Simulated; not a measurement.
## TiCd3 and its competing phases

Theory: DFT PBE, scalar-relativistic, plane waves, PAW. All cells share a 420 eV cutoff and Γ-centred k meshes spaced at most about 0.3 Å⁻¹ (about 0.25 or finer for metals, 2π included). Cells run with spin keep no moment; the others have no spin polarisation.

The zero of energy is the elements' standard structures at the same level; no fitted shifts are applied.

All energies are static (0 K, no zero-point motion).

The competitors are the elements and 2 reference phases of this chemical system (from databases or known types: Ti2Cd, TiCd), relaxed at the same level; other known phases may be missing.

The candidate was reached from: ordered superstructure of bcc.

```cif
data_structure
_symmetry_space_group_name_H-M 'P 1'
_symmetry_Int_Tables_number 1
_cell_length_a 4.8445
_cell_length_b 4.8445
_cell_length_c 4.8445
_cell_angle_alpha 60.000
_cell_angle_beta 60.000
_cell_angle_gamma 60.000
_cell_volume 80.40
loop_
_atom_site_label
_atom_site_type_symbol
_atom_site_fract_x
_atom_site_fract_y
_atom_site_fract_z
_atom_site_occupancy
Ti1 Ti 0.00000 0.00000 0.00000 1
Cd1 Cd 0.75000 0.75000 0.75000 1
Cd2 Cd 0.50000 0.50000 0.50000 1
Cd3 Cd 0.25000 0.25000 0.25000 1
```

Problem. Into what would it decompose?

Solution. Its formation energy is 0.119 eV/atom. The lowest competing mixture at this composition is this:

```json
{"phase": "Cd", "space group": "-", "source": "element", "share of atoms": "0.5000", "ΔE_f (eV/atom)": "-0.0026"}
{"phase": "TiCd", "space group": "P4/nmm (No. 129)", "source": "Materials Project", "share of atoms": "0.5000", "ΔE_f (eV/atom)": "-0.064"}
```

The lowest database cell of Cd (-0.0026) lies slightly below the reference, hence the non-zero entry.

The mixture lies at -0.033 eV/atom, and the candidate lies 152 meV/atom above it. The candidate matches no cell in the subsets of the Crystallography Open Database and the Materials Project at hand. It is metastable at best. Whether it is a true minimum wasn't tested by phonons. It has the BiF3 (D0_3) type.
